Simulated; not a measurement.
NbAs4Si2:
```yaml
crystal:
  lattice:
    - [3.68192, 0.00000, 0.00000]
    - [-1.84096, 3.18864, 0.00000]
    - [0.00000, 0.00000, 46.00000]
  atoms:
    - { symbol: As, position: [0.33333, 0.66667, 0.39177] }
    - { symbol: Si, position: [0.66667, 0.33333, 0.41537] }
    - { symbol: As, position: [0.66667, 0.33333, 0.46639] }
    - { symbol: Nb, position: [0.00000, 0.00000, 0.50000] }
    - { symbol: As, position: [0.66667, 0.33333, 0.53361] }
    - { symbol: Si, position: [0.66667, 0.33333, 0.58463] }
    - { symbol: As, position: [0.33333, 0.66667, 0.60823] }
```
The layer is periodic in x and y and isolated along z.

In-plane strain on the PBE-relaxed layer, atoms relaxed; the unnamed program at the PBE level (PAW). Strained cells keep their symmetry and size, so buckling under compression is not allowed; words on stability below refer to the unstrained layer.

| strain x / y (%) | ΔE (meV/atom) | tension xx (N/m) | tension yy (N/m) | thickness (Å) | work function (eV) |
|---|---|---|---|---|---|
| -2 / -2 | [?] | [?] | [?] | [?] | [?] |
| -1 / 0 | 0.9 | -1.71 | -0.42 | 9.98 | 4.93 |
| 0 / 0 | 0.0 | -0.01 | -0.01 | 9.96 | 4.95 |
| 1 / 0 | [?] | [?] | [?] | [?] | [?] |
| 2 / 2 | 8.6 | 3.97 | 3.97 | 9.87 | 5.00 |

Q: What belongs in the gaps?

A: 
- -2 / -2, ΔE (meV/atom): 8.9
- -2 / -2, tension xx (N/m): -4.32
- -2 / -2, tension yy (N/m): -4.32
- -2 / -2, thickness (Å): 10.06
- -2 / -2, work function (eV): 4.86
- 1 / 0, ΔE (meV/atom): 0.9
- 1 / 0, tension xx (N/m): 1.64
- 1 / 0, tension yy (N/m): 0.42
- 1 / 0, thickness (Å): 9.93
- 1 / 0, work function (eV): 4.96

Space group P-6m2 (MA2Z4 (prismatic core, outer Z over the empty site)-type). The layer was typed in or built on a layer type; whether it exists free-standing was not checked. Symmetry was held in the PBE relaxation; whether a distortion lowers the energy is not shown. The workflow began spin-polarised and lost its moments. The cell computed holds one magnetic atom, so no antiferromagnetic order was within reach. Scalar-relativistic: spin–orbit coupling is off unless named, which matters more the heavier the elements.

Potentials: the later of the program's two PAW sets.
